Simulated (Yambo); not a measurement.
Yambo run on InP (wurtzite, space group P6_3mc, No. 186). The wavefunctions are PBE (stringent potentials; Quantum ESPRESSO, PseudoDojo norm-conserving, 82 Ry, without SOC) ones on a 3×3×2 mesh (26 occupied bands); a = b = 4.152 Å, c = 6.810 Å, α = β = 90.00°, γ = 120.00°.

Yambo input:

```
rim_cut
gw0
dyson
el_el_corr
HF_and_locXC
cohsex
em1s
RandQpts= 1000000
RandGvec= 1 Ry
EXXRLvcs= 82 Ry
VXCRLvcs= 328 Ry
Chimod= "HARTREE"
% BndsRnXs
 9 | 452 |
%
NGsBlkXs= 15 Ry
% LongDrXs
 1.0 | 1.0 | 1.0 |
%
ExtendOut
% QPkrange
 1 | 1 | 26 | 27 |
%
```

k points by index: 1 = Γ.

The o-*.qp file then holds:

```
#    K-point    Band    Eo [eV]    E [eV]    E-Eo [eV]    Vxc [eV]    Vnlxc [eV]    Sc|Eo [eV]    Re(Z)    Im(Z)
#
    1    26    0.000000    -3.087989    -3.087989    -12.88354    -14.87039    -1.101139    1.000000    0.000000
    1    27    0.720730    -1.263741    -1.984472    -11.80293    -7.765498    -6.021906    1.000000    0.000000
```
(The two width columns are left out.) Convergence of these settings isn't established.

Geometry relaxed with PBEsol.

This is not the ordinary phase of the substance; no match was found in the copy of COD used, and its stability was not checked.
